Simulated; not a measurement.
TaS2 (CdI2 type)

```
CELL_PARAMETERS angstrom
      3.32882     0.00000     0.00000
     -1.66441     2.88285     0.00000
      0.00000     0.00000     5.78549
ATOMIC_POSITIONS crystal
  Ta 0.00000 0.00000 0.00000
  S  0.33333 0.66667 0.26700
  S  0.66667 0.33333 0.73300
```

Two-dimensional scan of atom 3 (S, nearest neighbour Ta at 2.466 Å; its periodic images, 3.3 Å or more away, move with it): u runs along (1.000, 0.000, 0.000), v along (0.000, 1.000, 0.000) (Cartesian). Cell and other atoms are fixed.

Computed with PBE-D3(BJ) (plane waves to 420 eV, PAW, scalar-relativistic). k mesh 13×13×7 (Γ-centred), Fermi-Dirac smearing 0.05 eV. E stands for the smeared free energy. With partly filled bands, energies and forces of such displacements shift with the k mesh and the smearing. Spin-orbit coupling is left out, though Ta is heavy. TaS2 is run without spin polarisation. TaS2 was relaxed with its symmetry unable to fall. ΔE is measured from the undisplaced structure. Axes are in Å.

Estimate the ΔE (meV/cell) for all points of the grid u = -0.370, -0.247, -0.123, 0.000, 0.123, 0.247, 0.370 by v = -0.370, -0.247, -0.123, 0.000, 0.123, 0.247, 0.370.

ΔE (meV/cell), with u across and v down:

```csv
v \ u,-0.370,-0.247,-0.123,0.000,0.123,0.247,0.370
-0.370,1099,684,437,355,437,684,1099
-0.247,819,457,242,171,242,457,819
-0.123,594,287,106,46,106,287,594
0.000,450,198,49,0,49,198,450
0.123,409,210,92,53,92,210,409
0.247,490,343,256,227,256,343,490
0.370,712,620,565,547,565,620,712
```

(A displaced cell: forces are minus the slopes of the energy, force constants its curvatures, and phonons follow from these.)
